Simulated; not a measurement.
MoIr in space group Pmma (No. 51; Ir on 2f, Mo on 2e) under volume change, PBE in a plane-wave PAW code, shape and atoms relaxed at each volume.

```
V (Å³/atom)  E − E(relaxed) (meV/atom)  P (GPa)
-----------  -------------------------  -------
13.617                               …        …
14.066                            58.4    22.09
14.515                               …        …
14.964                             0.0     0.00
15.413                            12.3    -8.52
15.862                            46.5   -15.68
16.311                            99.0   -21.67
```

Task: Fill in the missing entries.

Result: 
- 13.617, E − E(relaxed) (meV/atom): 139.6
- 13.617, P (GPa): 36.28
- 14.515, E − E(relaxed) (meV/atom): 13.8
- 14.515, P (GPa): 10.11

Task: What does a third-order Birch–Murnaghan fit give for V₀, B₀ and B′?

Result: V₀ = 14.96 Å³/atom, B₀ = 308 GPa, B′ = 4.7.

The workflow started from an entry of the Crystallography Open Database (COD). Its standing as an ambient phase is unchecked. The PBE relaxation kept the symmetry of its start; whether a distortion lowers the energy is not shown. No spin polarisation was allowed. Spin–orbit coupling is left out wherever it is not named.

Potentials: the later of the program's two PAW sets.
